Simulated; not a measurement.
Input for the program (plane-wave DFT, PAW):

```yaml
crystal:
  lattice:
    - [3.5688575697, 0.0, 0.0]
    - [0.0, 3.5688575697, 0.0]
    - [0.0, 0.0, 3.5688575697]
  atoms:
    - { symbol: Sc, position: [0.0, 0.0, 0.0] }
    - { symbol: C, position: [0.0, 0.5, 0.5] }
    - { symbol: C, position: [0.5, 0.0, 0.5] }
    - { symbol: C, position: [0.5, 0.5, 0.0] }
basis:
  ecutwfc: 420
kpoints:
  mp_grid: { grid: [12, 12, 12] }
hamiltonian:
  xc: pbe
scf:
  occupations: { method: gaussian, width: 0.1 }
output:
  forces: true
  stress: true
  eigenvalues: true
  populations: true
```

Command:
```bash
dft run input.yaml --threads 1 --pin off --max-ram 1331MiB --backend cpu --events-out ev --progress --plain --runs-dir out
```

The calculation used DFT PBE, scalar-relativistic, plane waves, PAW.

From the run's log, abridged (iterations and final results):

```
SCF iter   1: F=—  HF=-2880.134301 eV  |F-HF|=—  |Δ(HF+E_count)|=         —  Δρ=2.74e-3  dr2=1.86e-3  ethr=1.77e-3  ⟨swp⟩=4.2  Hψ=5418  notcnv=0
SCF iter   2: F=—  HF=-2880.132454 eV  |F-HF|=—  |Δ(HF+E_count)|=   1.85e-3  Δρ=1.65e-3  dr2=7.40e-4  ethr=8.11e-6  ⟨swp⟩=2.0  Hψ=2385  notcnv=0
SCF iter   3: F=—  HF=-2880.132808 eV  |F-HF|=—  |Δ(HF+E_count)|=   3.54e-4  Δρ=2.45e-4  dr2=3.02e-5  ethr=3.22e-6  ⟨swp⟩=2.0  Hψ=1919  notcnv=0
SCF iter   4: F=—  HF=-2880.132913 eV  |F-HF|=—  |Δ(HF+E_count)|=   1.05e-4  Δρ=8.84e-5  dr2=1.58e-6  ethr=1.31e-7  ⟨swp⟩=2.1  Hψ=1949  notcnv=0
SCF iter   5: F=-2880.132914 eV  HF=-2880.132914 eV  |F-HF|=4.37e-8  |Δ(HF+E_count)|=   1.05e-6  Δρ=1.33e-5  dr2=4.92e-8  ethr=6.87e-9  ⟨swp⟩=2.5  Hψ=2138  notcnv=0
SCF iter   6: F=-2880.132914 eV  HF=-2880.132914 eV  |F-HF|=3.10e-9  |Δ(HF+E_count)|=   5.52e-8  Δρ=3.61e-6  dr2=2.70e-9  ethr=2.14e-10  ⟨swp⟩=2.6  Hψ=4387  notcnv=0
SCF 1 converged in 6 iterations: F = -2880.132914 eV  dr2 = 2.70e-9
SCF converged after 6 iterations
Free energy (F): -2880.132914 eV
Harris-Foulkes:  -2880.132914 eV  (|F-HF|=3.10e-9)
Internal energy: -2880.123077 eV  (E = F + TS)
E sigma→0 (E₀):  -2880.127996 eV
Entropy (-TS):   -0.009838 eV (-2.459 meV/atom)
Fermi energy:    9.145757 eV
--- Per-component energies (eV) ---
  E_band       = -132.848990
  E_kinetic    = 489.536674
  E_local      = -949.778547  (includes V_loc(G=0)·N_el)
  E_nonlocal   = 163.328916
  E_hartree    = 294.438135
  E_xc         = -240.555238
  E_vxc        = -297.216766  (∫ρ·V_xc dr)
  E_paw        = -1246.676882  (= ΣΔE_a)
  E_vpaw       = -127.595430  (= ΣTr[D̂ρ^β])
  E_aug_tail   = 0.000018  (compensation charges beyond the density's cutoff)
  E_ewald      = -1390.416153
  E_smearing   = -0.009838  (= −TS)
--- Forces (eV/Å), atoms counted from 1 ---
  atom   1  Sc     0.00000000     0.00000000     0.00000000
  atom   2  C      0.00000000     0.00000000     0.00000000
  atom   3  C      0.00000000     0.00000000     0.00000000
  atom   4  C      0.00000000     0.00000000     0.00000000
--- Stress (GPa, compression-positive) ---
      -23.637029       0.000000       0.000000
        0.000000     -23.637029       0.000000
        0.000000       0.000000     -23.637029
  P = ⅓ Tr σ = -23.6370 GPa (-236.370 kbar)
--- Band table (eV; the first three rows and the last of 84) ---
  k-point 0: bands = ["-39.8900", "-18.4752", "-18.4752", "-18.4752", "-4.3261", "2.0942", "2.0942", "5.8663", "5.8663", "5.8663", "10.2943", "10.2943", "10.2943", "11.9719", "11.9719", "11.9999"]
  k-point 1: bands = ["-39.8895", "-18.4836", "-18.4742", "-18.4742", "-4.2558", "1.8625", "2.1344", "5.8814", "5.8814", "6.0645", "9.8444", "10.0505", "10.0505", "12.0104", "12.0111", "12.3195"]
  k-point 2: bands = ["-39.8881", "-18.5067", "-18.4717", "-18.4717", "-4.0478", "1.2826", "2.2501", "5.9214", "5.9214", "6.5592", "9.0434", "9.6124", "9.6124", "12.0391", "12.0728", "12.6183"]
  k-point 83: bands = ["-39.8678", "-18.5583", "-18.5583", "-18.5583", "-0.0773", "-0.0773", "-0.0773", "3.7689", "5.1930", "5.1930", "5.1930", "12.9082", "12.9082", "12.9082", "12.9417", "12.9417"]
--- Löwdin populations: 4 sites ---
  site symbol q [e]
     0     Sc     10.1300
     1      C      4.2735
     2      C      4.2735
     3      C      4.2735
  spilling = 0.002155 (of n_electrons = 23.000000)
```

The run converged.

Time and hardware: the PBE single point behind this (4 atoms in its input) took 8.4 s of wall time on one thread (processor not recorded). The program was a development build.
